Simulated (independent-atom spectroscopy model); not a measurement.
# Electron backscattering and penetration of Ho₅Ge₃C

Material: Ho₅Ge₃C, density 8.888 g/cm³ (from a DFT-relaxed cell). Monte Carlo simulation with 6000 electron tracks, free-atom Dirac elastic cross sections and the Joy-Luo stopping power; no straggling, secondaries or channelling.

Beam tilt 30° from the normal.

| beam (keV) | backscatter coefficient | mean exit energy / beam energy | depth holding 99 % of tracks (nm) | median deposition depth (nm) | radius holding 90 % of exits (nm) |
| --- | --- | --- | --- | --- | --- |
| 5 | 0.45 | 0.75 | 130 | 35 | 65 |
| 20 | 0.48 | 0.77 | 1100 | 300 | 570 |
| 50 | 0.49 | 0.78 | 4600 | 1300 | 2600 |

Run: 2.1 s of CPU time on 1 thread of Intel(R) Xeon(R) Processor @ 2.60GHz (shared host), peak memory 0.87 GiB.
